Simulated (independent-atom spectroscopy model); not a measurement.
## Microprobe k-ratios of MgTe₂

Material: MgTe₂, density 5.355 g/cm³ (from a cell in the Crystallography Open Database). k-ratios are calculated against notional pure-element standards by Monte Carlo with 8000 tracks; absorption is included, secondary fluorescence is not, and H to Be give no line.

Input settings:

```yaml
task: "epma"
elements: ["Mg", "Te"]
counts: [1, 2]
density: 5.355   # g/cm^3
beam_energy: 20.0   # keV
take_off_angle: 52.5   # deg
```

Beam 20 keV at normal incidence, take-off angle 52.5°.

```csv
line,mass share (%),k-ratio,k / mass fraction,escaping fraction,mean depth (nm)
Mg Kα,8.7,0.0371,0.43,0.27,560
Te Lα,91.3,0.886,0.97,0.88,500
```

Run: 0.82 s of CPU time on 1 thread of Intel(R) Xeon(R) Processor @ 2.60GHz (shared host), peak memory 0.87 GiB. The time includes the standards where they had not yet been cached.
